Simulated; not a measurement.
GaN (wurtzite, space group No. 186) under volume change, LDA (plane waves, PAW), shape and atoms relaxed at each volume.

```json
[
 {"V (Å³/atom)": "10.055", "E − E(relaxed) (meV/atom)": "66.9", "P (GPa)": "23.43", "gap on the k-mesh (eV)": "2.77"},
 {"V (Å³/atom)": "10.387", "E − E(relaxed) (meV/atom)": "(withheld)", "P (GPa)": "(withheld)", "gap on the k-mesh (eV)": "(withheld)"},
 {"V (Å³/atom)": "10.718", "E − E(relaxed) (meV/atom)": "(withheld)", "P (GPa)": "(withheld)", "gap on the k-mesh (eV)": "(withheld)"},
 {"V (Å³/atom)": "11.050", "E − E(relaxed) (meV/atom)": "0.0", "P (GPa)": "0.00", "gap on the k-mesh (eV)": "2.13"},
 {"V (Å³/atom)": "11.381", "E − E(relaxed) (meV/atom)": "6.0", "P (GPa)": "-5.61", "gap on the k-mesh (eV)": "1.93"},
 {"V (Å³/atom)": "11.713", "E − E(relaxed) (meV/atom)": "22.6", "P (GPa)": "-10.38", "gap on the k-mesh (eV)": "1.74"},
 {"V (Å³/atom)": "12.044", "E − E(relaxed) (meV/atom)": "48.4", "P (GPa)": "-14.43", "gap on the k-mesh (eV)": "1.56"}
]
```

What belongs in the gaps?


- 10.718, E − E(relaxed) (meV/atom): 6.7
- 10.718, P (GPa): 6.59
- 10.718, gap on the k-mesh (eV): 2.34
- 10.387, E − E(relaxed) (meV/atom): 28.1
- 10.387, P (GPa): 14.34
- 10.387, gap on the k-mesh (eV): 2.55

What does a third-order Birch–Murnaghan fit give for V₀, B₀ and B′?

V₀ = 11.05 Å³/atom, B₀ = 202 GPa, B′ = 4.4.

How does the gap respond to pressure near equilibrium?

dE_g/d ln V ≈ -6.7 eV, so dE_g/dP = −(dE_g/d ln V)/B₀ ≈ 33 meV/GPa (for the gap sampled on this mesh).

Space group P6_3mc (wurtzite). Symmetry was held in the LDA relaxation; phonons on a q-mesh show no instability. Spin–orbit coupling is left out wherever it is not named.

Potentials: the earlier of the program's two PAW sets. The files were generated under PBE; for other functionals the program regenerates the frozen cores, and for LDA and PBEsol the local potential too.
